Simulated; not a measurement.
ZnO:
Space group Fm-3m (No. 225); a = b = c = 4.3298 Å, α = β = γ = 90.00°

```json
[
 {"atom": "O", "site": "4a", "symmetry": "m-3m", "x": "0.0000", "y": "0.0000", "z": "0.0000"},
 {"atom": "Zn", "site": "4b", "symmetry": "m-3m", "x": "0.5000", "y": "0.5000", "z": "0.5000"}
]
```
(The calculation used a cell of 2 atoms; values per cell refer to that cell.)

Relaxed with PBE. DFT-PBE with PAW potentials gives a gap of 0.75 eV.

What gap does HSE06 give on the same cell (PAW)?

2.49 eV, 1.73 eV more. The hybrid was solved on a coarser mesh and at special points; its gap is the smallest among all of these.

```json
[
 {"k": "Γ", "v1 PBE": "-1.24", "c1 PBE": "0.75", "v1 HSE06": "-1.07", "c1 HSE06": "2.49"},
 {"k": "X", "v1 PBE": "-2.61", "c1 PBE": "4.10", "v1 HSE06": "…", "c1 HSE06": "…"},
 {"k": "L", "v1 PBE": "0.00", "c1 PBE": "5.40", "v1 HSE06": "…", "c1 HSE06": "…"},
 {"k": "W", "v1 PBE": "-2.07", "c1 PBE": "6.64", "v1 HSE06": "…", "c1 HSE06": "…"},
 {"k": "K", "v1 PBE": "-1.38", "c1 PBE": "5.90", "v1 HSE06": "…", "c1 HSE06": "…"}
]
```

Top valence (v1) and lowest conduction level (c1) in eV from each method's valence maximum (which need not be a listed point): supply the withheld HSE06 values.


- K, v1 HSE06: -1.44
- K, c1 HSE06: 8.06
- W, v1 HSE06: -2.18
- W, c1 HSE06: 8.86
- X, v1 HSE06: -2.56
- X, c1 HSE06: 6.20
- L, v1 HSE06: 0.00
- L, c1 HSE06: 7.19

Cost on shared cores: the PBE run (SCF on a 11×11×11 mesh, then bands and DOS) roughly 5 core-seconds, the HSE06 run (SCF on 8×8×8, then a few points) roughly 50 core-seconds; the tasks are unlike.

This is a known high-pressure phase of the composition, computed here at zero pressure and temperature. The PBE relaxation kept the symmetry of its start; phonons on a q-mesh show no instability. The volume moved by 21 % from the start of the relaxation.

Potentials: the later of the program's two PAW sets.
